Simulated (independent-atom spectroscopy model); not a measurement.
Calculated for a thin film: kinematic factor at the mean atomic weight, Rutherford cross section in the laboratory frame with L'Ecuyer screening, area = atoms × cross section. Energy loss, isotope splitting and nuclear resonances are left out, resolution is ideal, and atoms about as light as the ion give no peak. Conditions: 0.3 MeV ¹H ions, scattering angle 160°.

Question: Which composition gives this spectrum?

```
energy (keV)  relative intensity
       234.9                 4.4
       290.0                54.3
       293.0               100.0
```

In this model the signal per atom, relative to the largest, is 0.0148 for the peak at 234.9, 0.543 for the peak at 290.0, 1.00 for the peak at 293.0.

A. Ho₂InO₂
B. HoInO₃
C. Ho₂In₂O₃
D. Ho₂InO₃

Answer: B. Assignments: 234.9 O, 290.0 In, 293.0 Ho. Intensity over signal per atom gives O 4.4/0.0148 ≈ 300, In 54.3/0.543 ≈ 100, Ho 100.0/1.00 ≈ 100, in the ratio 3 : 1 : 1.
